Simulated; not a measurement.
A starting guess for GaAs:

```
CELL_PARAMETERS angstrom
      0.00000     2.55294     2.55294
      2.55294     0.00000     2.55294
      2.55294     2.55294     0.00000
ATOMIC_POSITIONS crystal
  As 0.00000 0.00000 0.00000
  Ga 0.50000 0.50000 0.50000
```

What pressure does the unnamed program at the PBEsol level (PAW) find here?

12.4 GPa.

Cell and atoms are relaxed under the start's symmetry. What changes?

The volume grows by 12.3 % and the energy changes by -71 meV/atom; space group Fm-3m. Structure at the end of this first relaxation, on a coarse k-mesh:
```
CELL_PARAMETERS angstrom
      0.00000     2.65330     2.65330
      2.65330     0.00000     2.65330
      2.65330     2.65330     0.00000
ATOMIC_POSITIONS crystal
  As 0.00000 0.00000 0.00000
  Ga 0.50000 0.50000 0.50000
```

The start of the workflow was typed in or built on a structure type; neither database checked (COD, Materials Project) lists it. It is not the phase usual at ambient conditions (space group No. 216). Symmetry was held in the PBEsol relaxation; its stability against distortions is not shown here.

Potentials: the earlier of the program's two PAW sets. The files were generated under PBE; for other functionals the program regenerates the frozen cores, and for LDA and PBEsol the local potential too.
